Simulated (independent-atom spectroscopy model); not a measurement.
Simulated: specular X-ray reflectivity by Parratt recursion with Névot-Croce roughness and Henke factors; no beam divergence or background; θ is the grazing angle of incidence, not 2θ. Photon energy 8047.8 eV (λ = 1.5406 Å).

Task: A film of HfO₂ lies on InP (density 4.81 g/cm³, roughness 0.57 nm). What thickness, density and surface roughness give this curve?

| θ (°) | log₁₀ R |
| --- | --- |
| 0.1 | -0.02 |
| 0.15 | -0.02 |
| 0.2 | -0.03 |
| 0.25 | -0.05 |
| 0.3 | -0.07 |
| 0.35 | -0.13 |
| 0.4 | -0.40 |
| 0.45 | -1.25 |
| 0.5 | -1.09 |
| 0.55 | -1.59 |
| 0.6 | -2.00 |
| 0.65 | -1.75 |
| 0.7 | -1.96 |
| 0.75 | -2.52 |
| 0.8 | -2.43 |
| 0.85 | -2.28 |
| 0.9 | -2.53 |
| 0.95 | -3.00 |
| 1 | -2.85 |
| 1.05 | -2.72 |
| 1.1 | -2.91 |
| 1.15 | -3.32 |
| 1.2 | -3.25 |
| 1.25 | -3.09 |
| 1.3 | -3.21 |
| 1.35 | -3.56 |
| 1.4 | -3.59 |
| 1.45 | -3.42 |
| 1.5 | -3.48 |
| 1.55 | -3.75 |
| 1.6 | -3.88 |
| 1.65 | -3.73 |
| 1.7 | -3.72 |
| 1.75 | -3.92 |
| 1.8 | -4.10 |
| 1.85 | -4.01 |
| 1.9 | -3.96 |
| 1.95 | -4.09 |
| 2 | -4.28 |
| 2.05 | -4.27 |
| 2.1 | -4.20 |
| 2.15 | -4.26 |
| 2.2 | -4.42 |
| 2.25 | -4.48 |
| 2.3 | -4.43 |
| 2.35 | -4.45 |
| 2.4 | -4.56 |
| 2.45 | -4.66 |
| 2.5 | -4.64 |
| 2.55 | -4.63 |

Result: The curve was made with thickness 20.1 nm, density 9.03 g/cm³ and roughness 0.19 nm. In a fit the fringe spacing fixes the thickness, the fringe contrast, and the critical angle where the film's is the higher one, the density, and the decay at high angle the roughness. Three successive clear minima on this grid, from 2° to 2.45°, give λ/(2Δsin θ) ≈ 20 nm without a refraction correction.
